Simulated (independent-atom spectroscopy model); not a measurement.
Simulated: specular X-ray reflectivity by Parratt recursion with Névot-Croce roughness and Henke factors; no beam divergence or background; θ is the grazing angle of incidence, not 2θ. Photon energy 8047.8 eV (λ = 1.5406 Å).

Q: A film of Ta lies on Si (density 2.33 g/cm³, roughness 0.73 nm). What thickness, density and surface roughness give this curve?

(θ (°), log₁₀ R): (0.100, -0.02), (0.150, -0.02), (0.200, -0.03), (0.250, -0.04), (0.300, -0.06), (0.350, -0.07), (0.400, -0.10), (0.450, -0.17), (0.500, -0.43), (0.550, -1.01), (0.600, -0.95), (0.650, -1.75), (0.700, -1.58), (0.750, -1.48), (0.800, -2.02), (0.850, -2.43), (0.900, -1.97), (0.950, -2.08), (1.000, -2.70), (1.050, -2.79), (1.100, -2.43), (1.150, -2.54), (1.200, -3.07), (1.250, -3.21), (1.300, -2.86), (1.350, -2.91), (1.400, -3.32), (1.450, -3.59), (1.500, -3.29), (1.550, -3.26), (1.600, -3.54), (1.650, -3.88), (1.700, -3.71), (1.750, -3.61), (1.800, -3.78), (1.850, -4.09), (1.900, -4.09), (1.950, -3.97), (2.000, -4.05), (2.050, -4.28)

A: The curve was made with thickness 19.6 nm, density 15.08 g/cm³ and roughness 0.39 nm. In a fit the fringe spacing fixes the thickness, the fringe contrast, and the critical angle where the film's is the higher one, the density, and the decay at high angle the roughness. Three successive clear minima on this grid, from 1.45° to 1.85°, give λ/(2Δsin θ) ≈ 22 nm without a refraction correction.
